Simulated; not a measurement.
A relaxed structure of AlRh. Space group Pm-3m (No. 221), CsCl type. All values below come from PBEsol (plane waves to 420 eV, PAW, scalar-relativistic).

```cif
data_AlRh
_chemical_formula_sum 'Al1 Rh1'
_space_group_name_H-M_alt 'Pm-3m'
_space_group_IT_number 221
_space_group_name_Hall '-P 4 2 3'
_cell_length_a 2.97217
_cell_length_b 2.97217
_cell_length_c 2.97217
_cell_angle_alpha 90.000
_cell_angle_beta 90.000
_cell_angle_gamma 90.000
loop_
_atom_site_label
_atom_site_type_symbol
_atom_site_symmetry_multiplicity
_atom_site_Wyckoff_symbol
_atom_site_fract_x
_atom_site_fract_y
_atom_site_fract_z
_atom_site_occupancy
Al1 Al 1 b 0.50000 0.50000 0.50000 1
Rh1 Rh 1 a 0.00000 0.00000 0.00000 1
```

```yaml
volume_per_atom: 13.13 Å³
band_gap: no gap (metallic)
Density of states at the Fermi level: about 0.27 states/eV/atom (0.05 eV Fermi–Dirac broadening, 16×16×16 k-mesh)
shortest_distances: Al–Rh 2.57 Å; Al–Al 2.97 Å; Rh–Rh 2.97 Å
k-mesh: 16×16×16
```

Band energies at high-symmetry points (eV from the Fermi level; labels of this space group; no spin-orbit coupling), from −5 eV up to 2.5 eV:

```json
[
 {"point": "Γ", "energies": "-1.75 -1.75 -1.75"},
 {"point": "X", "energies": "-4.36 -3.27 -3.27 -1.54 0.26"},
 {"point": "M", "energies": "-4.59 -2.91 -2.91 -2.60 -2.60 -0.58"},
 {"point": "R", "energies": "-0.50 -0.50 1.77"}
]
```

No spin polarisation in the result.

The run could not lose the symmetry of its start; a randomly shaken copy of 4 atoms returns to this structure.

The first start was generated by placing the elements on the sites of a structure type. Materials Project lists a structure of AlRh in the same space group, Pm-3m (No. 221); the sites were not compared with it, nor with measured phases.
